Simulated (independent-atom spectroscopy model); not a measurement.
# X-ray reflectivity of NbN / SiO₂

Simulated: specular X-ray reflectivity by Parratt recursion with Névot-Croce roughness and Henke factors; no beam divergence or background; θ is the grazing angle of incidence, not 2θ. Photon energy 8047.8 eV; layers from the top.

```tsv
layer	density (g/cm³)	thickness (nm)	roughness of its top (nm)
NbN	8.28	21.3	0.21
SiO₂	2.2	substrate	0.71
```

(θ (°), log₁₀ R): (0.100, -0.01), (0.150, -0.02), (0.200, -0.03), (0.250, -0.04), (0.300, -0.05), (0.350, -0.09), (0.400, -0.25), (0.450, -1.35), (0.500, -0.92), (0.550, -1.65), (0.600, -1.80), (0.650, -1.54), (0.700, -2.04), (0.750, -2.64), (0.800, -2.08), (0.850, -2.19), (0.900, -2.89), (0.950, -2.80), (1.000, -2.50), (1.050, -2.72), (1.100, -3.34), (1.150, -3.08), (1.200, -2.88), (1.250, -3.13), (1.300, -3.60), (1.350, -3.37), (1.400, -3.23), (1.450, -3.45), (1.500, -3.81), (1.550, -3.64), (1.600, -3.54), (1.650, -3.72), (1.700, -3.99), (1.750, -3.89), (1.800, -3.82), (1.850, -3.96), (1.900, -4.16), (1.950, -4.12), (2.000, -4.07), (2.050, -4.18), (2.100, -4.33), (2.150, -4.33), (2.200, -4.30), (2.250, -4.38), (2.300, -4.50), (2.350, -4.52), (2.400, -4.51), (2.450, -4.57), (2.500, -4.66), (2.550, -4.70)

The reflectivity stays below one half from 0.45° on. Away from its ends the grid shows 10 minima deeper than 0.02 in log₁₀ R, and log₁₀ R is -4.7 at 2.55°.
